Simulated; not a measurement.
Relaxed-ion elastic tensor of SiGe (CsCl type, Pm-3m) in GPa (Voigt order), PBEsol (plane waves, PAW); density 5.12 g/cm³, 16.34 Å³ per atom.

```
67.3  94.6  94.6   0.0   0.0   0.0
94.6  67.3  94.6   0.0   0.0   0.0
94.6  94.6  67.3   0.0   0.0   0.0
 0.0   0.0   0.0  21.2   0.0   0.0
 0.0   0.0   0.0   0.0  21.2   0.0
 0.0   0.0   0.0   0.0   0.0  21.2
```

Is the crystal mechanically stable?

No: the smallest eigenvalue of C is -27.4 GPa.

The cell is a constructed one: a structure type filled with these elements; neither database checked (COD, Materials Project) lists it. Whether it is the stable phase at ambient conditions was not checked. The cell was relaxed with PBEsol under the symmetry of its start. At this level the phase is mechanically unstable. As this level gives no gap, shear constants depend on the k-mesh and smearing (Fermi–Dirac, 0.1 eV here). On the denser mesh and wider smearing of the elastic run this cell carries a stress of 0.3 GPa.

Potentials: the earlier of the program's two PAW sets. The files were generated under PBE; for other functionals the program regenerates the frozen cores, and for LDA and PBEsol the local potential too.
